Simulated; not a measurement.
W₂C in space group P-3m1 (No. 164; C on 1a, W on 2d) under volume change, DFT-LDA with PAW potentials, shape and atoms relaxed at each volume.

| V (Å³/atom) | E − E(relaxed) (meV/atom) | P (GPa) |
|---|---|---|
| 11.054 | 124.0 | 39.56 |
| 11.418 | 52.2 | 24.11 |
| 11.783 | 12.4 | 11.21 |
| 12.147 | 0.0 | 0.00 |
| 12.511 | 11.2 | -9.57 |
| 12.876 | 42.4 | -17.68 |
| 13.240 | 90.6 | -24.47 |

Problem. What does a third-order Birch–Murnaghan fit give for V₀, B₀ and B′?

Solution. V₀ = 12.15 Å³/atom, B₀ = 342 GPa, B′ = 4.3.

The cell was relaxed with LDA under the symmetry of its start; of distortions, only those at the zone centre were tested. The run is not spin-polarised. Spin–orbit coupling is left out wherever it is not named.

Potentials: the later of the program's two PAW sets.
